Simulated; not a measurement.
HfO$_{2}$:
Space group Pbca (No. 61); a = 5.0457 Å, b = 9.9815 Å, c = 5.2179 Å, α = β = γ = 90.00°

```tsv
atom	site	symmetry	x	y	z
Hf	8c	1	0.2542	0.1153	0.0357
O	8c	1	0.4975	0.4768	0.2384
O	8c	1	0.1277	0.2097	0.3750
```

Relaxed with PBEsol.

Q: Give the optical modes at the zone centre with their infrared activity from DFPT, plane-wave PAW PBEsol.

A: Transverse frequencies, without the LO–TO term; a row sums one degenerate level.

| ω (cm⁻¹) | degeneracy | IR ((D/Å)²/amu) | activity |
|---|---|---|---|
| 80 | 1 | 0.69 | IR |
| 88 | 1 | 0.00 | IR-inactive |
| 109 | 1 | 0.00 | IR-inactive |
| 110 | 1 | 0.00 | IR-inactive |
| 124 | 1 | 0.00 | IR-inactive |
| 124 | 1 | 0.01 | IR |
| 129 | 1 | 0.00 | IR-inactive |
| 133 | 1 | 0.00 | IR-inactive |
| 134 | 1 | 0.00 | IR-inactive |
| 139 | 1 | 0.00 | IR-inactive |
| 147 | 1 | 0.00 | IR-inactive |
| 156 | 1 | 0.00 | IR-inactive |
| 167 | 1 | 0.00 | IR-inactive |
| 180 | 1 | 7.20 | IR |
| 184 | 1 | 0.22 | IR |
| 191 | 1 | 0.00 | IR-inactive |
| 196 | 1 | 5.86 | IR |
| 197 | 1 | 0.00 | IR-inactive |
| 213 | 1 | 0.00 | IR-inactive |
| 215 | 1 | 9.45 | IR |
| 236 | 1 | 4.20 | IR |
| 242 | 1 | 0.00 | IR-inactive |
| 250 | 1 | 91.27 | IR |
| 251 | 1 | 0.00 | IR-inactive |
| 252 | 1 | 0.00 | IR-inactive |
| 268 | 1 | 69.45 | IR |
| 303 | 1 | 0.00 | IR-inactive |
| 304 | 1 | 0.00 | IR-inactive |
| 305 | 1 | 0.00 | IR-inactive |
| 313 | 1 | 0.00 | IR-inactive |
| 320 | 1 | 0.00 | IR-inactive |
| 325 | 1 | 0.00 | IR-inactive |
| 334 | 1 | 3.74 | IR |
| 334 | 1 | 0.03 | IR |
| 345 | 1 | 120.24 | IR |
| 361 | 1 | 0.00 | IR-inactive |
| 364 | 1 | 0.00 | IR-inactive |
| 365 | 1 | 82.40 | IR |
| 368 | 1 | 91.20 | IR |
| 387 | 1 | 1.40 | IR |
| 398 | 1 | 17.76 | IR |
| 402 | 1 | 21.81 | IR |
| 414 | 1 | 0.00 | IR-inactive |
| 417 | 1 | 0.00 | IR-inactive |
| 424 | 1 | 0.00 | IR-inactive |
| 446 | 1 | 0.00 | IR-inactive |
| 452 | 1 | 0.00 | IR-inactive |
| 467 | 1 | 11.94 | IR |
| 484 | 1 | 0.00 | IR-inactive |
| 490 | 1 | 0.00 | IR-inactive |
| 503 | 1 | 0.00 | IR-inactive |
| 517 | 1 | 19.26 | IR |
| 556 | 1 | 0.00 | IR-inactive |
| 556 | 1 | 8.63 | IR |
| 557 | 1 | 0.00 | IR-inactive |
| 565 | 1 | 0.00 | IR-inactive |
| 567 | 1 | 0.00 | IR-inactive |
| 569 | 1 | 0.00 | IR-inactive |
| 602 | 1 | 8.26 | IR |
| 603 | 1 | 0.00 | IR-inactive |
| 607 | 1 | 0.00 | IR-inactive |
| 633 | 1 | 0.04 | IR |
| 644 | 1 | 0.00 | IR-inactive |
| 676 | 1 | 1.97 | IR |
| 677 | 1 | 0.00 | IR-inactive |
| 687 | 1 | 0.00 | IR-inactive |
| 715 | 1 | 18.00 | IR |
| 717 | 1 | 0.00 | IR-inactive |
| 769 | 1 | 0.00 | IR-inactive |

Q: How high does the top mode go among those that the LO–TO term moves?

A: 648 cm⁻¹ for q along x, 769 cm⁻¹ for q along y, 705 cm⁻¹ for q along z.

The first step of the workflow began from a Materials Project structure, measured or hypothetical; the Crystallography Open Database files this formula in space group No. 61, but the cells were not matched. It is not the phase usual at ambient conditions (space group No. 14, 29). The cell was relaxed with PBEsol under the symmetry of its start; of distortions, only those at the zone centre were tested. The run is not spin-polarised. Scalar-relativistic: spin–orbit coupling is off unless named, which matters more the heavier the elements.

Potentials: the later of the program's two PAW sets.
